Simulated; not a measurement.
## Sensitivity of the gradients in PbSe with Te replacing Se to the input

Cell: a supercell of PbSe (rock salt type, Fm-3m) built from a structure deposited in the COD, with all atoms left at the host's positions.

Space group Fm-3m (No. 225); a = 18.3639 Å.

```csv
site,Wyckoff,site symmetry,x,y,z
Pb1,32f,.3m,0.3333,0.8333,0.8333
Pb2,24e,4m.m,0.5000,0.0000,0.8333
Pb6,48h,m.m2,0.8333,0.1667,0.0000
Pb27,4a,m-3m,0.0000,0.5000,0.5000
Te,4b,m-3m,0.5000,0.0000,0.0000
Se29,48i,m.m2,0.6667,0.1667,0.0000
Se32,32f,.3m,0.8333,0.1667,0.1667
Se42,24e,4m.m,0.0000,0.5000,0.3333
```

One atom of each set is listed; the run and its k-mesh use a cell of 54 atoms with edges of 12.99, 12.99, 12.99 Å.

Reference run. All values are calculated (DFT, PBE, plane waves and PAW, scalar-relativistic, 420 eV cutoff, Γ-centred 2×2×2 k-points, Fermi–Dirac smearing 0.01 eV), not measured.

Task: The input is changed as follows: `scf.occupations.method`: fermi_dirac → cold; `scf.occupations.width`: 0.01 → 0.1; `basis.ecutwfc`: not typed → 18.4 Ry. What happens to V_zz (10²¹ V/m²) and η?

Result: 

```json
{"site": "Pb1", "V_zz reference": "-0.033", "η reference": "0.00", "V_zz changed": "-0.034", "η changed": "0.00"}
{"site": "Pb2", "V_zz reference": "-7.01", "η reference": "0.00", "V_zz changed": "-6.95", "η changed": "0.00"}
{"site": "Pb6", "V_zz reference": "0.13", "η reference": "0.04", "V_zz changed": "0.13", "η changed": "0.04"}
{"site": "Te", "V_zz reference": "0.00", "η reference": "–", "V_zz changed": "0.00", "η changed": "–"}
{"site": "Se29", "V_zz reference": "0.33", "η reference": "0.03", "V_zz changed": "0.34", "η changed": "0.05"}
{"site": "Se32", "V_zz reference": "-0.042", "η reference": "0.00", "V_zz changed": "-0.039", "η changed": "0.00"}
{"site": "Se42", "V_zz reference": "-0.44", "η reference": "0.00", "V_zz changed": "-0.44", "η changed": "0.00"}
```

The largest change of V_zz is on Pb2, from -7.01 to -6.95. In per cent, |V_zz| changes by -1 on Pb (all sites that start above 0.5). Other sites without a gradient aren't listed. SCF iterations: 8 and 14. New warnings: cutoff below recommended. In the changed run the cutoff of 250 eV lies below the one recommended for these PAW files, yet the gradients stay close to the reference.

On the reference run: The defect repeats with the cell of 54 atoms, so it feels its images: sites between two images don't show the values beside a lone defect, and zeros or small values of η there can come from the images' arrangement. Spin–orbit coupling is left out, which by the program's warning shifts gradients at and beside heavy atoms such as Pb by some per cent, and by up to a factor of two. With a gap of 0.3 eV on this mesh, small gradients can still move by 0.1 × 10²¹ V/m² or more as the k-mesh gets denser. The neighbours have not yet relaxed around the defect (largest force 0.56 eV/Å), and relaxing can change the values around it severalfold.

Timing: of two timed runs behind this (inputs of 54 atoms), the shorter took 72 s of wall time and the longer 1.7 min, on 4 threads of Arm Neoverse V2. Launch command: `dft run input.yaml --threads 4 --pin off --max-ram 10240MiB --backend cpu --events-out ev --progress --plain --runs-dir out`. The machines were shared, so the times are rough. The program was a development build.
